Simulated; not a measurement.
Problem. Each is relaxed and computed with plane-wave PAW PBEsol. Which is the only metal?
(A) SiGe, wurtzite
(B) SiC3, P-4m2 (C on 1a, C on 2g, Si on 1c)
(C) Si3N4, Fd-3m (Si on 16c, Si on 8b, N on 32e)
(D) Co2Si, P4/nmm (Co on 2a, Co on 2c, Si on 2c)

Solution. D, Co2Si, P4/nmm (Co on 2a, Co on 2c, Si on 2c). Co2Si: metal; Si3N4: gap 3.29 eV (indirect); SiC3: gap 1.15 eV (indirect); SiGe: gap 0.35 eV (indirect). Spin orders computed, not proven ground states: Co2Si, P4/nmm (Co on 2a, Co on 2c, Si on 2c) ferromagnetic. Constructed cells (a structure type filled with these elements, in neither database checked): Co2Si, P4/nmm (Co on 2a, Co on 2c, Si on 2c). Typed or built starts, not in the databases checked: SiC3, P-4m2 (C on 1a, C on 2g, Si on 1c). Standing as an ambient phase not checked: SiGe, wurtzite. All cells were relaxed under the symmetry of their starts (and spin orders); stability against distortions was not tested throughout. Spin–orbit coupling is left out wherever it is not named.

Potentials: the earlier of the program's two PAW sets. The files were generated under PBE; for other functionals the program regenerates the frozen cores, and for LDA and PBEsol the local potential too.
